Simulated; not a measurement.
With PBE in a plane-wave PAW code, Cu$_{2}$WSe$_{4}$ in the tetragonal phase (I-42m; Cu on 4c, W on 2a, Se on 8i) relaxes to a = 5.604 Å, c = 12.140 Å. Cu has 4 nearest neighbours from 2.44 Å (tetrahedral); W has 4 nearest neighbours from 2.38 Å (tetrahedral); Se has 3 nearest neighbours from 2.38 Å (trigonal pyramidal). Against the elements it lies at -0.34 eV/atom, with no fitted shifts.

The Kohn–Sham gap is 1.24 eV (indirect). The valence maximum lies on the X–P line, 4 % of the way from X and the conduction minimum at Γ.

The workflow started from a Materials Project entry (that database holds measured and hypothetical structures alike); the Crystallography Open Database copy checked does not list it. Whether it is the stable phase at ambient conditions was not checked. The PBE relaxation kept the symmetry of its start; its stability against distortions is not shown here. No spin polarisation was allowed. A crystal of weakly bound layers computed without a dispersion correction: the cell and the soft elastic constants depend strongly on that. The references are the lowest solids computed at this level, not always the standard phases. Scalar-relativistic: spin–orbit coupling is off unless named, which matters more the heavier the elements.

Potentials: the later of the program's two PAW sets.
